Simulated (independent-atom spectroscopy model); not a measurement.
**X-ray reflectivity of La / Sn / PbS / CuO / SrTiO₃**

Model calculation of the specular X-ray reflectivity by Parratt recursion with Névot-Croce roughness and Henke factors; no beam divergence or background; θ is the grazing angle of incidence, not 2θ. Photon energy 6930.3 eV; layers from the top.

```
 layer  density (g/cm³)  thickness (nm)  roughness of its top (nm)
    La             5.46            8.85                       0.96
    Sn             6.33            31.8                       0.83
   PbS             6.69            17.5                       0.16
   CuO             5.99            13.3                       0.48
SrTiO₃             5.12       substrate                       0.26
```

```
θ (°)  log₁₀ R
 0.07    -0.04
 0.09    -0.05
 0.11    -0.07
 0.13    -0.08
 0.15    -0.09
 0.17    -0.11
 0.19    -0.13
 0.21    -0.15
 0.23    -0.17
 0.25    -0.19
 0.27    -0.23
 0.29    -0.26
 0.31    -0.31
 0.33    -0.38
 0.35    -0.49
 0.37    -0.67
 0.39    -0.98
 0.41    -1.36
 0.43    -1.62
 0.45    -1.67
 0.47    -1.79
 0.49    -1.73
 0.51    -1.77
 0.53    -1.83
 0.55    -1.82
 0.57    -1.90
 0.59    -1.93
 0.61    -2.00
 0.63    -2.08
 0.65    -2.12
 0.67    -2.27
 0.69    -2.36
 0.71    -2.35
 0.73    -2.52
 0.75    -2.78
 0.77    -2.72
 0.79    -2.80
 0.81    -3.14
 0.83    -3.17
 0.85    -3.16
```

The reflectivity stays below one half from 0.31° on. Away from its ends the grid shows 2 minima deeper than 0.02 in log₁₀ R, and log₁₀ R is -3.2 at 0.85°. Above the critical angle this step would barely resolve the fastest fringes.
